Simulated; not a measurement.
MoSe$_{2}$ (2H-MoS2 type, space group P6_3/mmc)

```
MoSe2
1.0
    3.27711     0.00000     0.00000
   -1.63855     2.83806     0.00000
    0.00000     0.00000    12.73180
Mo Se
2 4
Direct
  0.33333   0.66667   0.25000
  0.66667   0.33333   0.75000
  0.33333   0.66667   0.61852
  0.66667   0.33333   0.11852
  0.66667   0.33333   0.38148
  0.33333   0.66667   0.88148
```

Two-dimensional scan of atom 1 (Mo, nearest neighbour Se at 2.526 Å; its periodic images, 3.3 Å or more away, move with it): u runs along (1.000, 0.000, 0.000), v along (0.000, 0.000, 1.000) (Cartesian). Cell and other atoms are fixed.

The numbers are results of PBE-D3(BJ) (plane waves to 420 eV, PAW, scalar-relativistic), not measurements. k mesh 9×9×2 (Γ-centred), Fermi-Dirac smearing 0.05 eV. Stress and pressure are positive under compression. Points where atoms come too close for the PAW data are left out (x in tables, blank in figures). As the smearing reaches across the gap at some points, energies and forces of such displacements shift with the k mesh and the smearing. MoSe2 is run without spin polarisation. MoSe2 was relaxed with its symmetry unable to fall. The last digit holds for this mesh only.

Changes of P (GPa) from the point u = 0.000 Å, v = 0.000 Å when one coordinate moves alone (two changes are said to add if the coupling is within 5 % of the smaller one, nearly so within 20 %):

```
point                      change
-------------------------  ------
u = 0.000 Å, v = -0.380 Å    5.18
u = 0.000 Å, v = -0.190 Å    1.43
u = -0.380 Å, v = 0.000 Å    3.57
u = -0.190 Å, v = 0.000 Å    0.91
u = 0.190 Å, v = 0.000 Å     0.91
u = 0.380 Å, v = 0.000 Å     3.57
u = 0.000 Å, v = 0.190 Å     1.43
u = 0.000 Å, v = 0.380 Å     5.18
```

Do the two effects add at u = -0.380 Å, v = 0.190 Å? Give the computed change.

The sum of the single changes is 3.57 + (1.43) = 5.00; the calculation gives 5.23, so the coupling contributes 0.23 (under 20 % of the smaller single change, nearly additive).

(A displaced cell: forces are minus the slopes of the energy, force constants its curvatures, and phonons follow from these.)
